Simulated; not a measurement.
**Is this TePb4Se3 stable against decomposition?**

Computed with an electronic-structure code, DFT PBE, scalar-relativistic, plane waves, PAW. Settings: cutoff 420 eV, Γ-centred meshes spaced at most about 0.3 Å⁻¹ (2π included), Gaussian smearing. No spin polarisation.

Formation energies are uncorrected and refer to the elements' standard structures at the same level.

All energies are static (0 K, no zero-point motion). Spin–orbit coupling, which can matter for Pb and Te, is left out. The reference forms of Se and Te are held partly by dispersion forces, which this level lacks.

The competitors are the elements and 6 reference phases of this chemical system (from databases or known types: PbSe, Te3Se, TePb, TePb2Se, TeSe, TeSe2), relaxed at the same level; other known phases may be missing.

The candidate was reached from: Te and Se ordered on rock salt sites.

```
Te Pb Se
1.0
     4.46928    0.00000    0.00000
     0.00000    4.46928    0.00000
     0.00000    0.00000   12.61040
Te Pb Se
1 4 3
Cartesian
  0.0000 0.0000 0.0000
  0.0000 0.0000 9.3633
  2.2346 2.2346 0.0000
  0.0000 0.0000 3.2471
  2.2346 2.2346 6.3052
  2.2346 2.2346 3.1813
  0.0000 0.0000 6.3052
  2.2346 2.2346 9.4291
```

Question: Into what would it decompose?

Answer: Its formation energy is -0.506 eV/atom. The lowest competing mixture at this composition is this:

```
phase      space group             source  share of atoms  ΔE_f (eV/atom)
 PbSe  Fm-3m (No. 225)  Materials Project          0.7500          -0.565
 TePb  Fm-3m (No. 225)      textbook type          0.2500          -0.408
```

The mixture lies at -0.526 eV/atom, and the candidate lies 20 meV/atom above it. The candidate matches no cell in the subsets of the Crystallography Open Database and the Materials Project at hand. Checks: imaginary modes on a 2×2×1 q mesh (to 29i cm⁻¹). So it is a saddle point, neither stable nor metastable.
